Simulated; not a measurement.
A scan (energy against volume; even scaling of the relaxed cell, symmetry kept) gave these values. Calculation: PBEsol (plane waves to 420 eV, PAW, scalar-relativistic).

- Bulk modulus B₀ (third-order Birch-Murnaghan fit): 136 GPa
- Pressure derivative B₀′ (fit): 5.3
- Equilibrium volume of the fit: 23.01 Å³/atom

Q: Of these crystals, all scanned alike, which one is it?
(A) hypothetical Au (diamond)
(B) YB₁₂ (space group Fm-3m)
(C) hypothetical Pt (diamond)

A: C, hypothetical Pt (diamond). The others have, for the bulk modulus: YB12 224 GPa, Au 68.7 GPa

All were relaxed with their symmetry unable to fall. Au was placed on the diamond prototype; in this space group it isn't among the measured cells at hand, so it is a hypothetical phase, unless it forms under other conditions; the measured ambient cells at hand have space group No. 225. Pt is run without spin polarisation. Pt was placed on the diamond prototype; in this space group it isn't among the measured cells at hand, so it is a hypothetical phase, unless it forms under other conditions; the measured ambient cells at hand have space group No. 225. Spin-orbit coupling is left out. YB12 is run without spin polarisation.

(Under strain, the slope of the energy per volume gives the stress and its curvature an elastic modulus.)
